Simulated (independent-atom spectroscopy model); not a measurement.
**X-ray fluorescence of Ag₃O₄**

Material: Ag₃O₄, density 7.164 g/cm³ (from a cell in the Crystallography Open Database). Simulated primary fluorescence of a thick homogeneous sample (Sherman equation, xraylib cascade cross sections); no secondary enhancement or detector response. Only a fixed set of main lines is modelled (Kα, Kβ; from Sc Lℓ, Lη, Lα, Lβ1-4,6,15, Lγ1-3; from Gd Mα and Mβ, which are rough), and Siegbahn partners within 80 eV are merged at their weighted mean. Lines under 1 keV or 0.3 % are left out.

Conditions: 59.54 keV photons, incidence 60°, take-off 40° from the surface.

```
energy (keV)  assignment  relative intensity  depth (μm)
      21.990      Ag Kα2                52.1          57
      22.163      Ag Kα1               100.0          58
      24.932    Ag Kβ1,3                34.3          73
      25.456      Ag Kβ2                 6.1          76
```

The depth is the 1/e sampling depth of each line in this geometry.

No peak is listed for O: its lines are not excited, lie outside the range or fall under the cut.
